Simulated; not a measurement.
A scan (energy against volume; even scaling of the relaxed cell, symmetry kept) gave these values. Calculation: r2SCAN (plane waves to 500 eV, PAW, scalar-relativistic).

| Quantity | Result |
|---|---|
| Bulk modulus B₀ (third-order Birch-Murnaghan fit) | 75.8 GPa |
| Pressure derivative B₀′ (fit) | 4.2 |
| Equilibrium volume of the fit | 22.86 Å³/atom |

### Question
Of these crystals, all scanned alike, which one is it?
(A) SiC (zinc blende)
(B) AlAs (zinc blende)
(C) CdTe (zinc blende)
(D) GaSb (zinc blende)

### Answer
B, AlAs (zinc blende). The others have, for the bulk modulus: CdTe 40.2 GPa, GaSb 52.9 GPa, SiC 227 GPa

All were relaxed with their symmetry unable to fall. Spin-orbit coupling is left out. The PAW data are the program's earlier set.

(Under strain, the slope of the energy per volume gives the stress and its curvature an elastic modulus.)
